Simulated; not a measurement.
The relaxed structure here is a generated cell of Te2Mo: the first start was made by a random draw of sites in a space group, and the end was not matched to a known phase here, so it may be hypothetical. Known forms of Te2Mo include space group No. 194.

The end point of a relaxation of Te2Mo. Level of theory: r2SCAN (plane waves to 500 eV, PAW, scalar-relativistic).

```xyz
3
Lattice="-2.3460 2.3460 3.3207 2.3460 -2.3460 3.3207 2.3460 2.3460 -3.3207" Properties=species:S:1:pos:R:3 pbc="T T T"
Mo     0.0000     0.0000     0.0000
Te     0.0000     2.3460     1.6603
Te     2.3460     0.0000     1.6603
```

Problem. Determine the symmetry, to a tolerance of 0.01 Å, and give the standard cell with its independent sites.

Solution. Space group Fm-3m (No. 225); a = 6.6374 Å, b = 6.6374 Å, c = 6.6374 Å, α = 90.00°, β = 90.00°, γ = 90.00°

```
atom  site  symmetry       x       y       z
----  ----  --------  ------  ------  ------
Mo      4a      m-3m  0.0000  0.0000  0.0000
Te      8c      -43m  0.2500  0.2500  0.2500
```

This is the AFLOW prototype AB2_cF12_225_a_c (C1, as in CaF2).

Problem. Give the shortest distances between elements (the closest pairs, up to four, under 3.6 Å).

Solution. Mo–Te 2.87 Å; Te–Te 3.32 Å.

| Property | Value |
|---|---|
| Volume per atom | 24.37 Å³ |
| Band gap | no gap (metallic) |
| Density of states at the Fermi level | about 1.4 states/eV/atom (0.05 eV Fermi–Dirac broadening, 14×14×14 k-mesh) |

No spin polarisation in the result. A magnetic state may lie lower.

The run could not lower the symmetry of its start; a shaken copy of this end point relaxes with r2SCAN to C2/m (No. 12), 0.10 eV/atom lower.
